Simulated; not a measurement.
Given:

MgCdO₂:
```cif
data_CdMgO2
_chemical_formula_sum 'Cd1 O2 Mg1'
_space_group_name_H-M_alt 'P3m1'
_space_group_IT_number 156
_space_group_name_Hall 'P 3 -2"'
_cell_length_a 3.43668
_cell_length_b 3.43668
_cell_length_c 5.66514
_cell_angle_alpha 90.000
_cell_angle_beta 90.000
_cell_angle_gamma 120.000
loop_
_atom_site_label
_atom_site_type_symbol
_atom_site_symmetry_multiplicity
_atom_site_Wyckoff_symbol
_atom_site_fract_x
_atom_site_fract_y
_atom_site_fract_z
_atom_site_occupancy
Cd1 Cd 1 b 0.33333 0.66667 0.01178 1
O1 O 1 b 0.33333 0.66667 0.40505 1
Mg1 Mg 1 c 0.66667 0.33333 0.50266 1
O2 O 1 c 0.66667 0.33333 0.85051 1
```

This is the PBE-relaxed structure.

All from the unnamed program at the PBE level (PAW), unless another level is named. Give the band gap.

0.84 eV (direct).

Next, the hole effective mass with spin–orbit coupling?

0.50, 0.50, 10 mₑ (principal values).

Predict the formation energy from the elements (no fitted shifts).

-1752 meV/atom.

Give the gap with spin–orbit coupling.

0.83 eV.

The start of the workflow was typed in or built on a structure type; neither database checked (COD, Materials Project) lists it. Whether it is the stable phase at ambient conditions was not checked. Symmetry was held in the PBE relaxation; whether a distortion lowers the energy is not shown. The references are the lowest solids computed at this level, not always the standard phases (solids in place of the gases). Scalar-relativistic: spin–orbit coupling is off unless named, which matters more the heavier the elements.

Potentials: the earlier of the program's two PAW sets.
